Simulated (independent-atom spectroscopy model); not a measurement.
# X-ray fluorescence of NaCeS₂

Material: NaCeS₂, density 3.796 g/cm³ (from a DFT-relaxed cell). Calculated with the Sherman equation for a thick sample under monochromatic light: primary fluorescence only, ideal detector. Only a fixed set of main lines is modelled (Kα, Kβ; from Sc Lℓ, Lη, Lα, Lβ1-4,6,15, Lγ1-3; from Gd Mα and Mβ, which are rough), and Siegbahn partners within 80 eV are merged at their weighted mean. Lines under 1 keV or 0.3 % are left out.

Conditions: 17.479 keV photons, incidence 45°, take-off 45° from the surface.

| energy (keV) | assignment | relative intensity | depth (μm) |
| --- | --- | --- | --- |
| 2.307 | S Kα1,2 | 4.1 | 1.4 |
| 4.289 | Ce Lℓ | 2.9 | 4.2 |
| 4.730 | Ce Lη | 1.5 | 5.2 |
| 4.838 | Ce Lα1,2 | 100.0 | 5.5 |
| 5.263 | Ce Lβ1 | 71.5 | 6.7 |
| 5.276 | Ce Lβ4 | 15.2 | 6.8 |
| 5.363 | Ce Lβ3 | 24.0 | 7.0 |
| 5.434 | Ce Lβ6 | 1.2 | 7.2 |
| 5.613 | Ce Lβ2,15 | 22.8 | 7.8 |
| 6.054 | Ce Lγ1 | 8.4 | 4.7 |
| 6.335 | Ce Lγ2,3 | 5.5 | 4.2 |

The depth is the 1/e sampling depth of each line in this geometry.

Q: How do the shares of the listed intensity compare with the atomic fractions?

A: Ce: 98.4 % of the intensity, 25.0 % of the atoms; S: 1.6 % of the intensity, 50.0 % of the atoms. Excitation, fluorescence yield and absorption in the matrix differ from line to line. No peak is listed for Na (not excited, outside the range or under the cut).
